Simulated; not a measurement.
A starting guess for BaSrTi$_{2}$O$_{6}$:

```xyz
10
Lattice="3.9525 0.0000 0.0000 0.0000 3.9525 0.0000 0.0000 0.0000 7.9050" Properties=species:S:1:pos:R:3 pbc="T T T"
Ba     0.0000     0.0000     0.0000
O      1.9763     1.9763     0.0000
Ti     1.9763     1.9763     2.1014
O      1.9763     0.0000     2.0214
O      0.0000     1.9763     2.0214
Sr     0.0000     0.0000     4.0428
O      1.9763     1.9763     4.0428
Ti     1.9763     1.9763     5.9739
O      1.9763     0.0000     5.9739
O      0.0000     1.9763     5.9739
```

Spin-polarised; directions of the starting spins, atom by atom: 0 0 ↑ 0 0 0 0 ↑ 0 0.

Task: What pressure and largest force component does plane-wave PAW r²SCAN find here?

Result: 0.4 GPa and 1.18 eV/Å.

Task: Cell and atoms are relaxed under the start's symmetry. What changes?

Result: The volume grows by 0.8 % and the energy changes by -16 meV/atom; space group P4mm. Structure at the end of this first relaxation, on a coarse k-mesh:
```xyz
10
Lattice="3.9407 0.0000 0.0000 0.0000 3.9407 0.0000 0.0000 0.0000 8.0172" Properties=species:S:1:pos:R:3 pbc="T T T"
Ba     0.0000     0.0000     0.0919
O      1.9704     1.9704    -0.0362
Ti     1.9704     1.9704     2.1983
O      1.9704     0.0000     2.0892
O      0.0000     1.9704     2.0892
Sr     0.0000     0.0000     4.1209
O      1.9704     1.9704     4.0206
Ti     1.9704     1.9704     6.1110
O      1.9704     0.0000     5.9613
O      0.0000     1.9704     5.9613
```

The start of the workflow was typed in or built on a structure type; neither database checked (COD, Materials Project) lists it. Whether it is the stable phase at ambient conditions was not checked. The r²SCAN relaxation kept the symmetry of its start; its stability against distortions is not shown here. The workflow began spin-polarised and lost its moments. Spin–orbit coupling is left out wherever it is not named.

Potentials: the earlier of the program's two PAW sets. The files were generated under PBE; for other functionals the program regenerates the frozen cores, and for LDA and PBEsol the local potential too.
